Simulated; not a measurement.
AlIr:
```
CELL_PARAMETERS angstrom
      0.00000     2.50404     2.50404
      2.50404     0.00000     2.50404
      2.50404     2.50404     0.00000
ATOMIC_POSITIONS crystal
  Ir 0.00000 0.00000 0.00000
  Al 0.50000 0.50000 0.50000
```

Plane-wave PAW r²SCAN gives no gap without spin–orbit coupling.

Task: What happens when spin–orbit coupling is switched on?

Result: A gap of about 0.14 eV opens (the smaller of those on the k-mesh and on the standard path; no search for the edges was made).

Space group Fm-3m (rock salt). The start of the workflow was typed in or built on a structure type; neither database checked (COD, Materials Project) lists it. Its standing as an ambient phase is unchecked. The r²SCAN relaxation kept the symmetry of its start. At this level the phase is mechanically unstable. The run is not spin-polarised.

Potentials: the later of the program's two PAW sets.
